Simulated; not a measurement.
BaSi2 in space group P-3m1 (No. 164; Ba on 1a, Si on 2d) under volume change, PBE (plane waves, PAW), shape and atoms relaxed at each volume.

```
V (Å³/atom)  E − E(relaxed) (meV/atom)  P (GPa)
-----------  -------------------------  -------
23.229                               ?        ?
23.995                            16.1     3.54
24.761                             3.8     1.64
25.527                             0.0     0.00
26.292                               ?        ?
27.058                            12.9    -2.51
27.824                            27.3    -3.49
```

Question: Fill in the missing entries.

Answer: 
- 26.292, E − E(relaxed) (meV/atom): 3.4
- 26.292, P (GPa): -1.39
- 23.229, E − E(relaxed) (meV/atom): 38.1
- 23.229, P (GPa): 5.76

Question: What does a third-order Birch–Murnaghan fit give for V₀, B₀ and B′?

Answer: V₀ = 25.53 Å³/atom, B₀ = 49.4 GPa, B′ = 4.5.

The workflow started from a Materials Project entry (that database holds measured and hypothetical structures alike); the Crystallography Open Database copy checked does not list it. COD files the formula under space group No. 62, 191, so this cell is another polymorph or a model. Its standing as an ambient phase is unchecked. The PBE relaxation kept the symmetry of its start; whether a distortion lowers the energy is not shown. Spin–orbit coupling is left out wherever it is not named.

Potentials: the later of the program's two PAW sets.
